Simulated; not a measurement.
Data:

YbGe$_{2}$:
```xyz
3
Lattice="0.0000 3.3325 3.3325 3.3325 0.0000 3.3325 3.3325 3.3325 0.0000" Properties=species:S:1:pos:R:3 pbc="T T T"
Yb     0.0000     0.0000     0.0000
Ge     1.6662     1.6662     1.6662
Ge     4.9987     4.9987     4.9987
```

This is the PBE-relaxed structure.

All from DFT-PBE with PAW potentials, unless another level is named. Estimate the electronic character.

metallic (no gap).

Predict the formation energy from the elements (no fitted shifts).

-0.097 eV/atom.

Give the density of states at the Fermi level.

0.39 states/eV per atom (mean over ±0.08 eV).

Space group Fm-3m (fluorite). A made-up cell: these elements were put on the sites of a structure type; neither database checked (COD, Materials Project) lists it. Its standing as an ambient phase is unchecked. The PBE relaxation kept the symmetry of its start; whether a distortion lowers the energy is not shown. The workflow began spin-polarised and lost its moments. The 4f shell is in the valence. No Hubbard U is applied. The references are the lowest solids computed at this level, not always the standard phases. Spin–orbit coupling is left out wherever it is not named.

Potentials: the later of the program's two PAW sets.
